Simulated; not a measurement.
Relaxed-ion elastic tensor of Ru (hcp (Mg type), P6_3/mmc) in GPa (Voigt order), DFT-PBEsol with PAW potentials; density 12.60 g/cm³, 13.32 Å³ per atom.

```tsv
	1	2	3	4	5	6
1	629	204	189	0.0	0.0	0.0
2	204	629	189	0.0	0.0	0.0
3	189	189	707	0.0	0.0	0.0
4	0.0	0.0	0.0	205	0.0	0.0
5	0.0	0.0	0.0	0.0	205	0.0
6	0.0	0.0	0.0	0.0	0.0	213
```

**Question.** Is the crystal mechanically stable?

**Answer.** Yes: the smallest eigenvalue of C is 205 GPa.

**Question.** Work out the Voigt, Reuss and Hill averages.

**Answer.** K_V = 348, K_R = 347, K_H = 347; G_V = 217, G_R = 216, G_H = 216 GPa.

**Question.** Give Young's modulus, Poisson's ratio, Pugh's ratio and the universal anisotropy index.

**Answer.** E = 9KG/(3K + G) = 537 GPa; ν = 0.24; K/G = 1.61 (brittle by the Pugh limit of 1.75); A_U = 5G_V/G_R + K_V/K_R − 6 = 0.03.

**Question.** Estimate the sound speeds and the Debye temperature.

**Answer.** v_l = √((K + 4G/3)/ρ) = 7100 m/s, v_t = √(G/ρ) = 4140 m/s, mean 4600 m/s; Θ = (h/k)(3n/4πV)^(1/3) v_m = 577 K.

**Question.** How much does each axis shrink under pressure?

**Answer.** Linear compressibilities β_i = Σ_j S_ij (j = 1 to 3): x 1.0, y 1.0, z 0.88 per TPa.

The cell was relaxed with PBEsol under the symmetry of its start; of distortions, only those at the zone centre were tested. No spin polarisation was allowed. As this level gives no gap, shear constants depend on the k-mesh and smearing (Fermi–Dirac, 0.1 eV here).

Potentials: the earlier of the program's two PAW sets. The files were generated under PBE; for other functionals the program regenerates the frozen cores, and for LDA and PBEsol the local potential too.
